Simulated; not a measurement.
MnTl2SnTe4:
```xyz
8
Lattice="-4.3200 4.3200 3.5830 4.3200 -4.3200 3.5830 4.3200 4.3200 -3.5830" Properties=species:S:1:pos:R:3 pbc="T T T"
Mn     0.0000     0.0000     3.5830
Tl     4.3200     0.0000     0.0000
Tl     0.0000     4.3200     0.0000
Sn     0.0000     0.0000     0.0000
Te     1.5027    -1.5027     5.3773
Te     2.8173     2.8173    -1.7943
Te    -1.5027     1.5027     5.3773
Te     1.5027     1.5027     1.7886
```
The run is spin-polarised, in the one order tried: ferromagnetic.

This is the r²SCAN+D4-relaxed structure.

Task: All from r²SCAN+D4 (plane waves, PAW), unless another level is named. Give the Bader charges.

Result: Mn +0.97, Tl +0.51, Sn +0.79, Te -0.70 e.

Space group I-42m. The first step of the workflow began from a Materials Project structure, measured or hypothetical; the Crystallography Open Database files this formula in space group No. 121, but the cells were not matched. Whether it is the stable phase at ambient conditions was not checked. The r²SCAN+D4 relaxation kept the symmetry of its start; whether a distortion lowers the energy is not shown. Spin order of the final state: ferromagnetic, the only order run, not a proven ground state. The cell computed holds one magnetic atom, so no antiferromagnetic order was within reach. Other orbital occupations within this spin state were not tried. No Hubbard U is applied. Scalar-relativistic: spin–orbit coupling is off unless named, which matters more the heavier the elements.

Potentials: the later of the program's two PAW sets.
